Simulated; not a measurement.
Mg2Si (fluorite or antifluorite type, Fm-3m), the unnamed program at the r²SCAN level (PAW). The conduction-band minimum lies at X, with 3 equivalent valleys. Second derivatives d²E/dk² of the lowest band at one valley (eV·Å²), along Cartesian directions:

| direction | d²E/dk² |
|---|---|
| [100] | 13.57 |
| [010] | 39.51 |
| [001] | 39.51 |
| [110] | 26.54 |
| [101] | 26.54 |
| [011] | 39.09 |

Problem. Find the principal effective masses, the density-of-states mass and the conductivity mass.

Solution. Off-diagonal terms follow from H_xy = H[110] − (H_xx + H_yy)/2, and m*/mₑ = 7.620 eV·Å² over each eigenvalue: 0.19, 0.19, 0.56. One valley's DOS mass (m₁m₂m₃)^(1/3) = 0.28, conductivity mass 3/(Σ 1/mᵢ) = 0.25 mₑ.

Problem. What effective density of states Nc follows at 300 K for parabolic valleys?

Solution. Nc = 2.509e19 × 3 × (0.28)^(3/2) ≈ 1.1e19 cm⁻³.

Problem. With the computed static dielectric constant 19.7 (mean of the diagonal), estimate a hydrogenic donor's binding energy and radius.

Solution. E = 13.606 eV × 0.25/19.7² ≈ 8.8 meV; a = 0.529 Å × ε/m* ≈ 42 Å. Semilocal masses tend to be too small where the gap is.

Symmetry was held in the r²SCAN relaxation; phonons on a q-mesh show no instability.

Potentials: the later of the program's two PAW sets.
